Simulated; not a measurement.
## LiNbO₃: Electric field gradients

The cell is an entry of the Crystallography Open Database (COD), ions relaxed with PBE at fixed cell.

```cif
data_LiNbO3
_symmetry_space_group_name_H-M 'R3c:H'
_symmetry_Int_Tables_number 161
_cell_length_a 5.1502
_cell_length_b 5.1502
_cell_length_c 13.8653
_cell_angle_alpha 90.000
_cell_angle_beta 90.000
_cell_angle_gamma 120.000
loop_
_atom_site_label
_atom_site_type_symbol
_atom_site_symmetry_multiplicity
_atom_site_Wyckoff_symbol
_atom_site_fract_x
_atom_site_fract_y
_atom_site_fract_z
Li Li 6 a 0.0000 0.0000 0.7223
Nb Nb 6 a 0.0000 0.0000 0.0044
O O 18 b 0.6771 0.7106 0.6080
```

One atom of each set is listed; the run and its k-mesh use a cell of 10 atoms with edges of 5.50, 5.50, 5.50 Å.

The numbers come from a DFT calculation (LDA, plane waves and PAW, scalar-relativistic, 420 eV cutoff, Γ-centred 7×7×7 k-points, Fermi–Dirac smearing 0.02 eV).

V_zz is the principal component of the electric field gradient with the largest magnitude, η = (V_xx − V_yy)/V_zz and C_Q = eQV_zz/h.

6Li: I = 1, Q = -0.8080 mb; ⁹³Nb: I = 9/2, Q = -320.0 mb; O-17: I = 5/2, Q = -25.58 mb. Quadrupole moments are those of Pyykkö's year-2017 table.

Question: Which values are expected at the nuclei?

Answer: 

```tsv
site	atoms	first shell	V_zz (10²¹ V/m²)	η	C_Q (MHz)
Li	2	6 O at 2.05–2.24 Å	0.059	0.00	-0.001
Nb	2	6 O at 1.88–2.14 Å	3.69	0.00	-28.6
O	6	2 Nb at 1.88–2.14 Å, 2 Li at 2.05–2.24 Å; also 1 Li at 3.31 Å	-1.94	0.82	1.20
```

An axis of threefold or higher order runs through Li and Nb, so V_zz lies along it and η is zero.

At this cell the LDA pressure is -7 GPa, so with LDA the cell would shrink if it were relaxed. The largest force is 0.3 eV/Å, so the atoms aren't at the calculated equilibrium and relaxing them would move these values. Without spin–orbit coupling (the program notes it for Nb) the gradients can shift by some per cent, and by up to a factor of two, as the program warns.

Timing: the run behind this (10 atoms in its input) took 8.2 s of wall time on 4 threads of Intel Xeon Platinum 8259CL (Skylake/Cascade Lake), with a peak memory of 0.58 GiB. Launch command: `dft run input.yaml --threads 4 --pin off --max-ram 8192MiB --backend cpu --events-out ev --progress --plain --runs-dir out`. The host was shared with other jobs. The program was a development build.
